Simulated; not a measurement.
Mo$_{3}$Se$_{4}$:
```
CELL_PARAMETERS angstrom
      4.86954     2.81143     3.78821
     -4.86954     2.81143     3.78821
      0.00000    -5.62287     3.78821
ATOMIC_POSITIONS crystal
  Mo 0.58556 0.76423 0.45150
  Mo 0.41444 0.23577 0.54850
  Mo 0.45150 0.58556 0.76423
  Mo 0.54850 0.41444 0.23577
  Mo 0.76423 0.45150 0.58556
  Mo 0.23577 0.54850 0.41444
  Se 0.77905 0.77905 0.77905
  Se 0.22095 0.22095 0.22095
  Se 0.87489 0.61346 0.26207
  Se 0.12511 0.38654 0.73793
  Se 0.26207 0.87489 0.61346
  Se 0.73793 0.12511 0.38654
  Se 0.61346 0.26207 0.87489
  Se 0.38654 0.73793 0.12511
```

Relaxed with r²SCAN. Special points in fractions of this cell's reciprocal vectors: Γ (0.000, 0.000, 0.000); L (0.500, 0.000, 0.000); T (0.500, -0.500, 0.500); P0 (0.469, -0.531, 0.469); P2 (0.469, 0.469, 0.469); F (0.500, -0.500, 0.000).

**Question.** List the band energies nearest the Fermi level at these points for r²SCAN (plane waves, PAW).

**Answer.** In eV from the Fermi level; about four levels below and three above (degenerate sets whole), none deeper than 8.9 eV; points with the same levels are listed once.

```tsv
k	below	above
Γ	-0.72 -0.23 -0.12 -0.12	0.38 0.38 1.98 1.98
L	-0.67 -0.36 -0.26 -0.07	0.20 0.29 1.86
T	-0.69 -0.69 -0.53 -0.53	0.08 0.08 2.01 2.01
P0	-0.71 -0.71 -0.51 -0.51	0.09 0.09 2.00 2.00
F	-0.76 -0.64 -0.24 -0.24	0.06 0.26 1.75
```

Space group R-3. The workflow started from a Materials Project entry (that database holds measured and hypothetical structures alike); the Crystallography Open Database files this formula in space group No. 148, but the cells were not matched. Its standing as an ambient phase is unchecked. Symmetry was held in the r²SCAN relaxation; whether a distortion lowers the energy is not shown. The run is not spin-polarised. Scalar-relativistic: spin–orbit coupling is off unless named, which matters more the heavier the elements.

Potentials: the later of the program's two PAW sets.
